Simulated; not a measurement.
# How the vibrations of LiZn change with volume

The calculation used DFT PBEsol, scalar-relativistic, plane waves, PAW. Cutoff 420 eV, 12×12×12 k-points (Γ-centred), Fermi-Dirac smearing of 0.15 eV. No spin polarisation. Phonons by linear response, acoustic sum rule imposed.

Relaxed structure:
```
Li Zn
1.0
     0.00000    3.02953    3.02953
     3.02953    0.00000    3.02953
     3.02953    3.02953    0.00000
Li Zn
2 2
Cartesian
  3.0295 3.0295 3.0295
  4.5443 4.5443 4.5443
  0.0000 0.0000 0.0000
  1.5148 1.5148 1.5148
```

In a metal, frequencies depend on the k mesh and the smearing, soft modes most.


Question: Give the optical frequencies at Γ (cm⁻¹) at the three volumes and the mode Grüneisen parameters.

Answer:
```
0.98 V    V  1.02 V     γ  degeneracy
   153  147     141  2.03           3
   292  283     274  1.55           3
   424  415     405  1.13           3
```

Question: What pressures hold the two strained cells, and what bulk modulus follows?

Answer: 1.00 GPa at 0.98 V and -0.90 GPa at 1.02 V, so B = −dP/d ln V ≈ 48 GPa.

Timing: 6 of the runs behind this took 5.3 to 63 s of wall time each (median 40 s), on one thread of Arm Neoverse V1. The hosts were shared with other jobs. The program was a development build.
